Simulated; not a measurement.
According to DFT-PBEsol with PAW potentials, InRu3N in the anti-perovskite structure (Pm-3m) relaxes to a = 4.037 Å. In has 12 nearest neighbours from 2.85 Å (cuboctahedral); N has 6 nearest neighbours from 2.02 Å (octahedral). Against the elements it lies at 0.044 eV/atom, with no fitted shifts.

Electronic character: metallic (no gap). Gap from PBEsol with spin–orbit coupling: none (metallic). The magnetic state found is non-magnetic (starting moments vanished).

An equation-of-state fit gives a bulk modulus of 2670 kbar. The relaxed-ion elastic constants in GPa are C11 = 438, C12 = 182, C44 = 124. The elastic constants imply a Debye temperature near 478 K. The highest mode at Γ lies at 286 cm⁻¹.

The start of the workflow was typed in or built on a structure type; neither database checked (COD, Materials Project) lists it. Its standing as an ambient phase is unchecked. The cell was relaxed with PBEsol under the symmetry of its start; whether a distortion lowers the energy is not shown. The workflow began spin-polarised and lost its moments. As this level gives no gap, shear constants depend on the k-mesh and smearing (Fermi–Dirac, 0.1 eV here). As this level gives no gap, phonon frequencies hold no LO–TO term and depend on the k-mesh and smearing (Fermi–Dirac, 0.1 eV here). The references are the lowest solids computed at this level, not always the standard phases (solids in place of the gases). Scalar-relativistic: spin–orbit coupling is off unless named, which matters more the heavier the elements.

Potentials: the earlier of the program's two PAW sets. The files were generated under PBE; for other functionals the program regenerates the frozen cores, and for LDA and PBEsol the local potential too.
